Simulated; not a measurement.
Data:

Be2C (fluorite or antifluorite type, Fm-3m), a = b = c = 4.3210 Å, α = β = γ = 90.00°; the cell used has 3 atoms.

This is the r²SCAN-relaxed structure.

### Question
All from r²SCAN in a plane-wave PAW code, unless another level is named. Predict the smallest direct gap on the standard path.

### Answer
4.65 eV.

### Question
What about the band gap?

### Answer
1.53 eV (indirect).

### Question
And the hole effective mass, band 1 of 3 at the edge?

### Answer
0.40 along [100], 3.4 along [110], 0.68 along [111] (mₑ).

### Question
Next, the hole effective mass, band 3 of 3 at the edge?

### Answer
0.26 along [100], 0.17 along [110], 0.14 along [111] (mₑ).

### Question
Next, the HSE06 gap on the r²SCAN cell?

### Answer
1.91 eV.

### Question
What about the valence-band maximum?

### Answer
at Γ.

The cell was relaxed with r²SCAN under the symmetry of its start; phonons on a q-mesh show no instability.

Potentials: the later of the program's two PAW sets.
